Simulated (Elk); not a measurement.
# CsGdS2 (R-3m): Fourier components of the computed spin density

```xyz
4
Lattice="2.0586 1.1885 8.0136 -2.0586 1.1885 8.0136 0.0000 -2.3771 8.0136" Properties=species:S:1:pos:R:3 pbc="T T T"
Cs    0.0000    0.0000    0.0000
Gd    0.0000    0.0000   12.0204
S     0.0000    0.0000    5.6159
S     0.0000    0.0000   18.4249
```

The geometry is a measured structure from COD, held fixed and not relaxed.

Functional, mesh and filling: LDA, 8×8×8 k mesh, Fermi–Dirac smearing of 0.05 eV. Elk is version 11.2.3 with local patches, all-electron APW+lo. Site moments are integrated in spheres about the atoms. Seed fields start moments on Gd2↑. DFT+U: U = 2.5 eV, J = 0.5 eV on Gd f.

Site moments (μB): Cs1 0.00, Gd2 6.98, S3 -0.02, S4 -0.02. Cell moment 7.00 μB.

F_M is the Fourier component of the spin density over the cell (no orbital part, no thermal factor), F_c that of the electron density; indices refer to the reciprocal vectors of the cell shown.

```tsv
h k l	equivalent reflections	sin θ/λ (1/Å)	size of F_M (μB/cell)	size of F_c (e/cell)
0 0 0	1	0.000	7.000	151.00
-1 -1 -1	2	0.062	6.833	18.35
-2 -2 -2	2	0.125	?	84.48
0 -1 0	6	0.142	6.111	5.96
-1 0 -1	6	0.146	6.081	78.46
1 2 1	6	0.163	5.814	124.20
-1 -2 -2	6	0.175	5.713	3.18
-3 -3 -3	2	0.187	5.554	9.87
-2 -2 -3	6	0.202	5.309	23.36
-3 -2 -3	6	0.218	5.114	108.52
-1 1 0	6	0.243	4.765	110.86
4 4 4	2	0.250	4.689	?
-2 -1 0	12	0.251	4.663	14.44
3 3 4	6	0.251	4.670	79.77
-3 -4 -4	6	0.268	4.421	25.53
3 1 2	12	0.273	4.372	71.68
-1 1 1	6	0.281	?	6.20
0 -2 0	6	0.284	4.233	67.68
```

Question: Fill in "size of F_c (e/cell)" for the row "4 4 4".

Answer: 96.32.

Question: Fill in "size of F_M (μB/cell)" for the row "-2 -2 -2".

Answer: 6.326.

Question: Give the missing entry: row "-1 1 1", column "size of F_M (μB/cell)".

Answer: 4.256.

Question: One atom carries nearly all of the moment. What form factor |F_M|/|F_M(000)| does (1 2 1) give?

Answer: 0.83 at sin θ/λ = 0.163 1/Å.

Elk makes no search for lower states. Spin–orbit coupling is left out although heavy atoms are present. With open f shells a run can end in a state that isn't the lowest. The magnetic state is the one that this cell and start allow. It needn't be the compound's measured order, which may need a larger cell or be absent.

Cost: the Elk run behind this (4 atoms in its input) needed 5.7 min of wall time on 2 threads of Arm Neoverse V2. The command was `OMP_NUM_THREADS=2 elk`. The host was shared, so the time is rough.
